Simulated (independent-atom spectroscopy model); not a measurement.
## X-ray fluorescence of Na₂W₄O₁₃

Material: Na₂W₄O₁₃, density 6.278 g/cm³ (from a DFT-relaxed cell). Simulated primary fluorescence of a thick homogeneous sample (Sherman equation, xraylib cascade cross sections); no secondary enhancement or detector response. Only a fixed set of main lines is modelled (Kα, Kβ; from Sc Lℓ, Lη, Lα, Lβ1-4,6,15, Lγ1-3; from Gd Mα and Mβ, which are rough), and Siegbahn partners within 80 eV are merged at their weighted mean. Lines under 1 keV or 0.3 % are left out.

Conditions: 17.479 keV photons, incidence 45°, take-off 45° from the surface.

```tsv
energy (keV)	assignment	relative intensity	depth (μm)
1.773	W Mα1,2	2.5	0.91
1.834	W Mβ	0.63	0.67
7.387	W Lℓ	3.8	4.9
8.391	W Lα1,2	100.0	6.1
8.724	W Lη	1.9	6.5
9.525	W Lβ4	10.2	7.3
9.612	W Lβ6	1.4	7.4
9.672	W Lβ1	83.0	7.5
9.819	W Lβ3	13.3	7.6
9.960	W Lβ2,15	22.7	7.8
11.285	W Lγ1	11.4	5.5
11.646	W Lγ2,3	3.7	4.7
```

The depth is the 1/e sampling depth of each line in this geometry.

No peak is listed for Na, O: its lines are not excited, lie outside the range or fall under the cut.
